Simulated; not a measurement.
Mg₂BeN₂:
```cif
data_BeMg2N2
_chemical_formula_sum 'Mg2 Be1 N2'
_space_group_name_H-M_alt 'P 1'
_space_group_IT_number 1
_cell_length_a 5.91519
_cell_length_b 5.91519
_cell_length_c 5.91519
_cell_angle_alpha 149.501
_cell_angle_beta 149.501
_cell_angle_gamma 43.675
loop_
_space_group_symop_operation_xyz
  'x, y, z'
loop_
_atom_site_label
_atom_site_type_symbol
_atom_site_fract_x
_atom_site_fract_y
_atom_site_fract_z
_atom_site_occupancy
Mg1 Mg 0.66411 0.66411 0.00000 1
Mg2 Mg 0.33589 0.33589 0.00000 1
Be1 Be 0.00000 0.00000 0.00000 1
N1 N 0.86053 0.86053 0.00000 1
N2 N 0.13947 0.13947 0.00000 1
```

Relaxed with PBEsol. PBEsol (plane waves, PAW) gives a gap of 0.94 eV.

Question: What gap does HSE06 give on the same cell (PAW)?

Answer: 1.96 eV, 1.02 eV more. The hybrid was solved on a coarser mesh and at special points; the gap given is the minimum over both.

Cost on shared cores: the PBEsol run (SCF on a 12×12×12 mesh, then bands and DOS) about 40 core-seconds (a rough figure), the HSE06 run (SCF on 7×7×7, then a few points) around 100 core-seconds (rough); the tasks are unlike.

Space group I4/mmm. The start of the workflow was typed in or built on a structure type; neither database checked (COD, Materials Project) lists it. Whether it is the stable phase at ambient conditions was not checked. Symmetry was held in the PBEsol relaxation; its stability against distortions is not shown here.

Potentials: the earlier of the program's two PAW sets. The files were generated under PBE; for other functionals the program regenerates the frozen cores, and for LDA and PBEsol the local potential too.
